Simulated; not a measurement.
A run. Input:

Input:
```yaml
crystal:
  lattice:
    - [0.0, 2.9052977377, 2.9052977377]
    - [2.9052977377, 0.0, 2.9052977377]
    - [2.9052977377, 2.9052977377, 0.0]
  atoms:
    - { symbol: Sr, position: [0.0, 0.0, 0.0] }
    - { symbol: F, position: [0.25, 0.25, 0.25] }
    - { symbol: F, position: [0.75, 0.75, 0.75] }
kpoints:
  mp_grid: { grid: [6, 6, 6] }
hamiltonian:
  xc: hse06
  pseudopotentials: { kind: paw }
scf:
  occupations: { method: fixed }
checkpoint: { read: static.run }
output: { bader: true, populations: true }
```

Output (shortened):

```
WARN checkpoint.read: basis.xc_grid differs: saved 2, current 1 (points along each axis for each point of the dense box …
WARN checkpoint.read: where the exact-exchange loop starts from the saved orbitals it accepts no state on its first cycle, because this run solves another …
Pseudopotential: Sr, paw, valence charge 10
Pseudopotential: F, paw, valence charge 7
Functional definition: HSE06
davidson cushion auto → on  (no smearing: the cushion is to keep the highest requested band from converging to the state above it …
Crystal: 3 atoms, lattice volume = 49.046 Å³
Basis set: ecut = 420 eV, 941 PW (Γ)
Bands: 16, of which v1, the nominal top of the filled ones, is band 12 counted from 1 (11 counted from 0)
Symmetry: 48 space group operations
Space group: Fm-3m (ITA 225), of the structure as read, at distance tolerance 3.7e-5 Å
k-points: 16 of 216
Exchange kernel: α = 0.2500, screened, ω = 0.2079 Å⁻¹, Wigner–Seitz truncation, v(0) = 1046.7326 eV·Å³, q-mesh 6×6×6, nearest image of the exchange supercell L …
Frozen-core exchange: fock
iter 1 solved again at ethr=8.34e-11 eV; its pass at ethr=1.00e-1 eV (dr2=2.00e-8 eV) is discarded
SCF iter   1: F=—  HF=-5169.520911 eV  |F-HF|=—  |Δ(HF+E_count)|=         —  Δρ=2.17e-5  dr2=1.44e-7  ethr=8.34e-11  ⟨swp⟩=5.4  Hψ=1429  notcnv=0
preconditioner: auto → none
SCF iter   2: F=-5169.520911 eV  HF=-5169.520911 eV  |F-HF|=1.67e-8  |Δ(HF+E_count)|=   3.76e-8  Δρ=7.90e-6  dr2=3.18e-8  ethr=8.34e-11  ⟨swp⟩=4.1  Hψ=888  notcnv=0
SCF 1 converged in 2 iterations: F = -5169.520911 eV  dr2 = 3.18e-8
hybrid outer 1: dexx = +6.649e-9 eV, tail = 3.01e-7 eV
Crystal: 3 atoms, lattice volume = 49.046 Å³
Exchange kernel: α = 0.2500, screened, ω = 0.2079 Å⁻¹, Wigner–Seitz truncation, v(0) = 1046.7326 eV·Å³, q-mesh 6×6×6, nearest image of the exchange supercell L …
Frozen-core exchange: fock
SCF iter   1: F=—  HF=-5169.520915 eV  |F-HF|=—  |Δ(HF+E_count)|=         —  Δρ=2.72e-5  dr2=2.31e-7  ethr=6.27e-9  ⟨swp⟩=2.0  Hψ=576  notcnv=0
preconditioner: auto → none
SCF iter   2: F=-5169.520915 eV  HF=-5169.520915 eV  |F-HF|=2.73e-8  |Δ(HF+E_count)|=   6.79e-8  Δρ=1.09e-5  dr2=2.92e-8  ethr=9.60e-10  ⟨swp⟩=3.0  Hψ=730  notcnv=0
SCF 2 converged in 2 iterations: F = -5169.520915 eV  dr2 = 2.92e-8
hybrid outer 2: dexx = +3.222e-9 eV, tail = 6.43e-8 eV, Δε = 3.85e-4 eV (about 7.38e-4 eV left of the loop's levels)
hybrid SCF converged: 2 outer / 4 inner (+0 warm-up), last move |dexx| = 3.22e-9 eV, tail = 6.43e-8 eV
Stability not checked (fock_operator)
Free energy (F): -5169.520915 eV
Frozen-core exchange: fock
Harris-Foulkes:  -5169.520915 eV  (|F-HF|=2.73e-8)
Internal energy: -5169.520915 eV  (E = F + TS)
E sigma→0 (E₀):  -5169.520915 eV
Fermi energy:    1.438340 eV
--- Per-component energies (eV) ---
  E_band       = -194.279966
  E_kinetic    = 664.884792
  E_local      = -1811.399192  (includes V_loc(G=0)·N_el)
  E_nonlocal   = 345.768406
  E_hartree    = 601.070631
  E_xc         = -267.860926
  E_vxc        = -293.731811  (∫ρ·V_xc dr)
  E_exx        = -77.137602  (= α·E_x^exact, valence–valence)
  E_paw        = -3089.020532  (= ΣΔE_a)
  E_vpaw       = -147.678462  (= ΣTr[D̂ρ^β])
  E_aug_tail   = 0.004175  (compensation charges beyond the density's cutoff)
  E_ewald      = -1535.398256
  E_core_change = -0.432411  (= ΣΔE_core)
  E_smearing   =  0.000000  (= −TS)
  E_closure    = 0.000000  (closes the sum)
  Σ components = -5169.520915   (vs F -5169.520915, Δ=0.00e0)
  [band-id]    e_kinetic+e_local+e_nonlocal+2·e_hartree+e_vxc+2·e_exx+e_vpaw+e_augmentation_tail = -194.286034   (vs E_band -194.279966, Δ=-6.07e-3)
--- Band table (eV; the first three rows and the last of 16) ---
  k-point 0: bands = ["-30.0161", "-19.4992", "-19.0981", "-10.6589", "-10.6589", "-10.6589", "-0.2975", "-0.2975", "-0.2975", "1.3415", "1.3415", "1.3415", "10.3999", "13.8372"]
  k-point 1: bands = ["-29.9998", "-19.5231", "-19.1416", "-10.6825", "-10.6825", "-10.6421", "-0.1775", "-0.1775", "-0.0459", "1.1018", "1.2621", "1.2621", "11.0506", "13.8440"]
  k-point 2: bands = ["-29.9669", "-19.5413", "-19.2609", "-10.7290", "-10.7290", "-10.5974", "0.0796", "0.0796", "0.4507", "0.6986", "1.0926", "1.0926", "12.3996", "13.8906"]
  k-point 15: bands = ["-29.9285", "-19.5630", "-19.3909", "-10.8942", "-10.7467", "-10.4742", "-0.3916", "0.2631", "0.6458", "0.9794", "1.2087", "1.3890", "11.9279", "14.2236"]
  guard bands above this table: 2 of the run's 16 bands. The solve was not asked for them (output.publish_guard_bands: true or output.eigenvalues …
--- Löwdin populations: 3 sites ---
  site symbol       q [e]
     0     Sr      8.2235
     1      F      7.8060
     2      F      7.8060
  spilling = 0.006852 (of n_electrons = 24.000000)
--- Bader charges: 3 sites ---
  site symbol  charge [e]  shift [e]
     0     Sr      1.7360     0.0001
     1      F     -0.8680     0.0000
     2      F     -0.8680     0.0000
  shift: an alarm, by how much a part of what the PAW files miss would move the charge. Where it is large, compare
  with a run on PAW files of another source; a small one proves nothing
  estimated error of the sums over rays = 3.2e-5 e
```

Cost: about 22 core-seconds (a rough figure) on shared cores.

Symmetry was held in the HSE06 relaxation. Spin–orbit coupling is left out wherever it is not named.

Potentials: the later of the program's two PAW sets.

The program is a plane-wave DFT code.
